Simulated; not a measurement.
## Is this La4Ir stable against decomposition?

Theory: DFT PBE, scalar-relativistic, plane waves, PAW. Settings: cutoff 420 eV, Γ-centred meshes spaced at most about 0.3 Å⁻¹, and about 0.25 Å⁻¹ or finer for metals (2π included), Gaussian smearing. No spin polarisation.

Formation energies are uncorrected and refer to the elements' standard structures at the same level.

Temperature and zero-point effects are left out. Spin–orbit coupling, which can matter for Ir, is left out.

The competitors are the elements and 7 reference phases of this chemical system (from databases or known types: La3Ir, La3Ir2, La5Ir2, La5Ir3, La7Ir3, LaIr2, LaIr5), relaxed at the same level; other known phases may be missing.

The candidate was reached from: SnI4 type (P-43m).

```cif
data_structure
_symmetry_space_group_name_H-M 'P-43m'
_symmetry_Int_Tables_number 215
_cell_length_a 5.7703
_cell_length_b 5.7703
_cell_length_c 5.7703
_cell_angle_alpha 90.000
_cell_angle_beta 90.000
_cell_angle_gamma 90.000
_cell_volume 192.13
loop_
_atom_site_label
_atom_site_type_symbol
_atom_site_symmetry_multiplicity
_atom_site_Wyckoff_symbol
_atom_site_fract_x
_atom_site_fract_y
_atom_site_fract_z
_atom_site_occupancy
La1 La 4 e 0.26934 0.73066 0.73066 1
Ir1 Ir 1 a 0.00000 0.00000 0.00000 1
```

**Question.** Is it stable, and against what?

**Answer.** Not stable. Its formation energy is 0.038 eV/atom. The lowest competing mixture at this composition is this:

```csv
phase,space group,source,share of atoms,ΔE_f (eV/atom)
La,-,element,0.2000,0.000
La3Ir,Pnma (No. 62),Materials Project,0.8000,-0.476
```

The mixture lies at -0.381 eV/atom, and the candidate lies 0.42 eV/atom above it. The candidate matches no cell in the subsets of the Crystallography Open Database and the Materials Project at hand. The margin is far too high for a likely synthesis.
